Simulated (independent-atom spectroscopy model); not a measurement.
# X-ray reflectivity of Nb₂O₅ / GaN

Simulated: specular X-ray reflectivity by Parratt recursion with Névot-Croce roughness and Henke factors; no beam divergence or background; θ is the grazing angle of incidence, not 2θ. Photon energy 6930.3 eV; layers from the top.

| layer | density (g/cm³) | thickness (nm) | roughness of its top (nm) |
| --- | --- | --- | --- |
| Nb₂O₅ | 4.07 | 11 | 0.81 |
| GaN | 6.15 | substrate | 0.53 |

(θ (°), log₁₀ R): (0.100, -0.02), (0.150, -0.02), (0.200, -0.04), (0.250, -0.05), (0.300, -0.08), (0.350, -0.16), (0.400, -1.45), (0.450, -1.55), (0.500, -1.47), (0.550, -1.61), (0.600, -1.86), (0.650, -2.23), (0.700, -2.76), (0.750, -3.47), (0.800, -3.44), (0.850, -3.10), (0.900, -2.97), (0.950, -2.97), (1.000, -3.09), (1.050, -3.31), (1.100, -3.66), (1.150, -4.22), (1.200, -5.05), (1.250, -4.59), (1.300, -4.19), (1.350, -4.04), (1.400, -4.03), (1.450, -4.13), (1.500, -4.34), (1.550, -4.68), (1.600, -5.27), (1.650, -7.13), (1.700, -5.73), (1.750, -5.21), (1.800, -5.02), (1.850, -4.99), (1.900, -5.07), (1.950, -5.25), (2.000, -5.55), (2.050, -6.02)

The reflectivity stays below one half from 0.4° on. Away from its ends the grid shows 4 minima deeper than 0.02 in log₁₀ R, and log₁₀ R is -6.0 at 2.05°.
